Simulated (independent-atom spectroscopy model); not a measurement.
# Microprobe k-ratios of SrEuZnWO₆

Material: SrEuZnWO₆, density 7.427 g/cm³ (from a DFT-relaxed cell). Simulated microprobe data: single-scattering Monte Carlo (8000 tracks, Dirac elastic cross sections, Joy-Luo stopping), k-ratios against notional pure-element standards, absorption on the way out, no fluorescence or Coster-Kronig feeding. H to Be give no line. Absorption of lines under 1 keV comes from tables that are poor there, so their k-ratios are uncertain by tens of per cent; lines near an edge of the matrix are ill-defined too.

Beam 15 keV at normal incidence, take-off angle 40°.

```csv
line,mass share (%),k-ratio,k / mass fraction,escaping fraction,mean depth (nm)
Sr Lα,15.0,0.112,0.75,0.61,240
Eu Lα,26.0,0.232,0.89,0.95,180
Zn Kα,11.2,0.118,1.06,0.97,140
W Mα,31.4,0.223,0.71,0.60,240
O Kα,16.4,0.0764,0.47,0.24,260
```

Run: 0.45 s of CPU time on 1 thread of Intel(R) Xeon(R) Processor @ 2.60GHz (shared host), peak memory 0.87 GiB. The time includes the standards where they had not yet been cached.
